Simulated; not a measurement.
In plane-wave PAW r²SCAN, InSb in the orthorhombic phase (Cmcm; In on 4c, In on 8f, Sb on 4c, Sb on 8f) relaxes to a = 6.050 Å, b = 6.174 Å, c = 18.499 Å. Its formation energy from the elements is -0.066 eV/atom, with no fitted shifts.

Electronic character: metallic (no gap). Gap from r²SCAN with spin–orbit coupling: none (metallic).

An equation-of-state fit gives a bulk modulus of 36.0 GPa. Bader charges are In +0.42 to +0.45, Sb -0.56 to -0.36 e.

The workflow started from a Materials Project entry (that database holds measured and hypothetical structures alike); the Crystallography Open Database copy checked does not list it. It is not the phase usual at ambient conditions (space group No. 216). Symmetry was held in the r²SCAN relaxation; its stability against distortions is not shown here. The references are the lowest solids computed at this level, not always the standard phases. Spin–orbit coupling is left out wherever it is not named.

Potentials: the later of the program's two PAW sets.
